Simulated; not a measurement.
An input:

Input:
```yaml
crystal:
  lattice:
    - [2.7599999504, 0.0, 0.0]
    - [-1.3799999752, 2.3902300715, 0.0]
    - [0.0, 0.0, 4.4574]
  atoms:
    - { symbol: Re, position: [0.3333333333, 0.6666666667, 0.75] }
    - { symbol: Re, position: [0.6666666667, 0.3333333333, 0.25] }
kpoints:
  mp_grid: { grid: [14, 14, 8] }
basis: { xc_grid: 2 }
hamiltonian:
  xc: pbe
  dispersion: d3bj
  pseudopotentials: { kind: paw }
scf:
  occupations: { method: gaussian, width: 0.1 }
relax:
  f_tol: 0.02
  max_steps: 150
  cell: {}
output: { eigenvalues: true }
```

Q: How many symmetry operations and irreducible k-points will the run report?

A: 24 operations, 120 of 1568 k-points.

Q: With a cutoff of 420 eV, how many plane waves at Γ?

A: 573.

It took around 14 core-seconds (rough) on shared server cores.

Space group P6_3/mmc (hcp (Mg type)). The PBE+D3(BJ) relaxation kept the symmetry of its start. The run is not spin-polarised. The pairwise dispersion correction was not fitted to metals. Scalar-relativistic: spin–orbit coupling is off unless named, which matters more the heavier the elements.

Potentials: the later of the program's two PAW sets.

The program is a plane-wave DFT code.
